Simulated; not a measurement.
SrAg2Ge2:
```
CELL_PARAMETERS angstrom
     -2.20842     2.20842     5.34067
      2.20842    -2.20842     5.34067
      2.20842     2.20842    -5.34067
ATOMIC_POSITIONS crystal
  Ge 0.38479 0.38479 0.00000
  Ge 0.61521 0.61521 0.00000
  Ag 0.75000 0.25000 0.50000
  Ag 0.25000 0.75000 0.50000
  Sr 0.00000 0.00000 0.00000
```

Relaxed with PBEsol.

Q: Tabulate the valence density and the electron localisation function along the shortest Ge–Ge contact (2.46 Å), PBEsol in a plane-wave PAW code.

A: 

```csv
distance from Ge (Å),density (e/Å³),ELF
0.25,28.32,0.00
0.37,12.60,0.03
0.49,4.80,0.11
0.62,1.95,0.23
0.74,1.01,0.35
0.86,0.66,0.42
0.98,0.53,0.49
1.11,0.47,0.57
1.23,0.45,0.62
1.35,0.47,0.57
1.48,0.53,0.49
1.60,0.66,0.42
1.72,1.01,0.35
1.85,1.95,0.23
1.97,4.80,0.11
2.09,12.60,0.03
2.22,28.32,0.00
```

The density is the valence pseudo-density with augmentation charge, so density and ELF within about 1 Å of a nucleus are not all-electron values.

Space group I4/mmm. The workflow started from an entry of the Crystallography Open Database (COD). Its standing as an ambient phase is unchecked. The cell was relaxed with PBEsol under the symmetry of its start; its stability against distortions is not shown here. The run is not spin-polarised.

Potentials: the later of the program's two PAW sets.
